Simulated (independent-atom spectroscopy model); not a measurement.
## Angle-resolved photoemission from 1.1 nm In₂O₃ on GaN

Model calculation of the angle-resolved photoelectron peak ratio of a uniform film on a substrate, with effective attenuation lengths from TPP-2M inelastic mean free paths (nominal band gaps) corrected for elastic scattering by the single-scattering albedo, Dirac-Hartree-Slater cross sections, magic-angle geometry in the dipole approximation. Angles are from the surface normal. Film In₂O₃ (6.51 g/cm³) on GaN (6.15 g/cm³), photon energy 1486.7 eV, peaks In 3d5/2 (film) and Ga 2p3/2 (substrate).

Attenuation lengths: 1.59 nm for the film peak in the film, 0.718 nm for the substrate peak in the film and 0.707 nm in the substrate.

The ratio is R = R∞·[1 − exp(−d/(L_f cos θ))]/exp(−d/(L_s cos θ)), with L_f and L_s the first two lengths and R∞ = 0.8844 the ratio of the bulk signals, which holds the third.

```
emission angle (°)  film/substrate ratio
                 0                  2.04
                10                  2.11
                20                  2.35
                30                  2.85
                40                  3.88
                45                  4.81
                50                  6.32
                55                  8.95
```
